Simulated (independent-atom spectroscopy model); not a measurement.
Calculated thin-foil intensities (RBEB ionisation, xraylib yields and rates) for an ideal detector. Only a fixed set of main lines is modelled (Kα, Kβ; from Sc Lℓ, Lη, Lα, Lβ1-4,6,15, Lγ1-3; from Gd Mα and Mβ, which are rough), and Siegbahn partners within 80 eV are merged at their weighted mean. Lines under 0.5 % are left out. Conditions: 200 keV beam, spectrum up to 10 keV.

Task: Which composition gives this spectrum?

| energy (keV) | relative intensity |
| --- | --- |
| 0.525 | 100.0 |
| 0.811 | 5.2 |
| 0.831 | 1.2 |
| 0.929 | 83.2 |
| 0.949 | 21.4 |
| 1.022 | 4.2 |
| 1.582 | 1.2 |
| 1.686 | 1.1 |
| 1.806 | 29.1 |
| 1.872 | 12.5 |
| 1.922 | 28.8 |
| 1.943 | 1.7 |
| 1.996 | 12.3 |
| 2.068 | 1.8 |
| 2.347 | 45.4 |
| 2.444 | 23.5 |
| 3.954 | 0.99 |
| 4.465 | 25.7 |
| 4.827 | 11.5 |
| 4.897 | 4.5 |
| 5.157 | 4.1 |
| 5.531 | 1.9 |
| 5.804 | 1.0 |
| 8.041 | 79.5 |
| 8.905 | 10.6 |
| 9.184 | 1.5 |

In this model the signal per atom, relative to the largest, is 0.315 for the peak at 0.525, 0.611 for the peak at 0.929, 0.642 for the peak at 1.806, 0.636 for the peak at 1.922, 1.00 for the peak at 2.347, 0.567 for the peak at 4.465.

A. Ba₂SrY₃Cu₃PbO₅
B. Ba₂Sr₂Y₃CuPb₃O₁₄
C. BaSrYCu₃PbO₇
D. Ba₂Sr₃Y₂Cu₃PbO₇

Result: C. Assignments: 0.525 O Kα1,2, 0.811 Cu Lℓ, 0.831 Cu Lη, 0.929 Cu Lα1,2, 0.949 Cu Lβ1, 1.022 Cu Lβ3,4, 1.582 Sr Lℓ, 1.686 Y Lℓ, 1.806 Sr Lα1,2, 1.872 Sr Lβ1, 1.922 Y Lα1,2, 1.943 Sr Lβ3,4, 1.996 Y Lβ1, 2.068 Y Lβ3,4, 2.347 Pb Mα1,2, 2.444 Pb Mβ, 3.954 Ba Lℓ, 4.465 Ba Lα1,2, 4.827 Ba Lβ1, 4.897 Ba Lβ3,4, 5.157 Ba Lβ2,15, 5.531 Ba Lγ1, 5.804 Ba Lγ2,3, 8.041 Cu Kα1,2, 8.905 Cu Kβ1,3, 9.184 Pb Lℓ. Intensity over signal per atom gives O 100.0/0.315 ≈ 320, Cu 83.2/0.611 ≈ 140, Sr 29.1/0.642 ≈ 45, Y 28.8/0.636 ≈ 45, Pb 45.4/1.00 ≈ 45, Ba 25.7/0.567 ≈ 45, in the ratio 7 : 3 : 1 : 1 : 1 : 1.
